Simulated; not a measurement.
The relaxed structure here is a generated cell of GaAs: the first start was made by a random draw of sites in a space group, and the end was not matched to a known phase here, so it may be hypothetical. Known forms of GaAs include space group No. 216.

The end point of a relaxation of GaAs. Space group Pm-3m (No. 221), AFLOW prototype AB_cP6_221_c_d (as in NbO). The numbers are results of PBE (plane waves to 420 eV, PAW, scalar-relativistic), not measurements.

Space group Pm-3m (No. 221); a = 5.2044 Å, b = 5.2044 Å, c = 5.2044 Å, α = 90.00°, β = 90.00°, γ = 90.00°

```tsv
atom	site	symmetry	x	y	z
As	3c	4/mm.m	0.0000	0.5000	0.5000
Ga	3d	4/mm.m	0.0000	0.0000	0.5000
```

```yaml
volume_per_atom: 23.49 Å³
band_gap: no gap (metallic)
Density of states at the Fermi level: about 0.72 states/eV/atom (0.05 eV Fermi–Dirac broadening, 9×9×9 k-mesh)
shortest_distances: As–Ga 2.60 Å
k-mesh: 9×9×9
```

Band energies at high-symmetry points (eV from the Fermi level; labels of this space group; no spin-orbit coupling), from −5 eV up to 3.2 eV:

```json
[
 {"point": "Γ", "energies": "-4.72 -4.72 -4.72 -3.38 -3.05 -3.05 -2.70 -2.70 -2.70 0.38 0.38 0.38"},
 {"point": "X", "energies": "-3.81 -3.81 -3.66 -3.66 -3.26 -0.96 -0.01 -0.01 1.66 2.24 2.24 2.39 3.06"},
 {"point": "M", "energies": "-3.37 -3.37 -2.43 -1.15 -0.24 0.09 0.68 0.79 2.39 2.39"},
 {"point": "R", "energies": "-3.80 -2.46 0.35 0.35 0.35 1.24 1.24 3.20 3.20 3.20"}
]
```

The run was not spin-polarised, so magnetic order was not tested.

The run could not lose the symmetry of its start, so the end can be a saddle point.

All atoms sit on sites fixed by symmetry, so only the cell could relax.
